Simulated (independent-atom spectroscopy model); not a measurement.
X-ray fluorescence of La₂MgTiO₆

Material: La₂MgTiO₆, density 5.915 g/cm³ (from a DFT-relaxed cell). Simulated primary fluorescence of a thick homogeneous sample (Sherman equation, xraylib cascade cross sections); no secondary enhancement or detector response. Only a fixed set of main lines is modelled (Kα, Kβ; from Sc Lℓ, Lη, Lα, Lβ1-4,6,15, Lγ1-3; from Gd Mα and Mβ, which are rough), and Siegbahn partners within 80 eV are merged at their weighted mean. Lines under 1 keV or 0.3 % are left out.

Input settings:

```yaml
task: "xrf"
elements: ["La", "Mg", "Ti", "O"]
counts: [2, 1, 1, 6]
density: 5.915   # g/cm^3
photon_energy: 17.479   # keV
incidence_angle: 45   # deg
take_off_angle: 45   # deg
```

Conditions: 17.479 keV photons, incidence 45°, take-off 45° from the surface.

```
energy (keV)  assignment  relative intensity  depth (μm)
       4.121       La Lℓ                 2.9         3.5
       4.509    Ti Kα1,2                41.4         4.3
       4.529       La Lη                 1.5         4.4
       4.649    La Lα1,2               100.0         4.6
       4.932    Ti Kβ1,3                 6.6         5.3
       5.042      La Lβ1                54.1         4.3
       5.062      La Lβ4                12.0         4.3
       5.143      La Lβ3                18.9         4.5
       5.212      La Lβ6                0.87         4.6
       5.384   La Lβ2,15                17.3         4.9
       5.792      La Lγ1                 6.2         2.9
       6.069    La Lγ2,3                 4.2         2.6
```

The depth is the 1/e sampling depth of each line in this geometry.

Q: How do the shares of the listed intensity compare with the atomic fractions?

A: La: 82.0 % of the intensity, 20.0 % of the atoms; Ti: 18.0 % of the intensity, 10.0 % of the atoms. Excitation, fluorescence yield and absorption in the matrix differ from line to line. No peak is listed for Mg, O (not excited, outside the range or under the cut).
